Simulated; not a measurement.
Data:

SnO2:
```
SnO2
1.0
    4.82727     0.00000     0.00000
    0.00000     4.82777     0.00000
    0.00000     0.00000     3.23814
Sn O
2 4
Direct
  0.50000   0.50000   0.50000
  0.00000   0.00000   0.00000
  0.30650   0.30665   0.00000
  0.69350   0.69335   0.00000
  0.80650   0.19335   0.50000
  0.19350   0.80665   0.50000
```

This is the PBE-relaxed structure.

Problem. All from DFT-PBE with PAW potentials, unless another level is named. Predict the formation energy from the elements (no fitted shifts).

Solution. -1.60 eV/atom.

Problem. And the valence-band maximum?

Solution. at Γ.

Problem. Next, the weight of the valence-edge state by species (Voronoi cells)?

Solution. O 99 %.

Space group P4_2/mnm (rutile). The cell was relaxed with PBE under the symmetry of its start; phonons on a q-mesh show no instability. Point labels and valley counts follow the cell and symmetry of the run, lower than the named group. The references are the lowest solids computed at this level, not always the standard phases (solids in place of the gases). Scalar-relativistic: spin–orbit coupling is off unless named, which matters more the heavier the elements.

Potentials: the later of the program's two PAW sets.
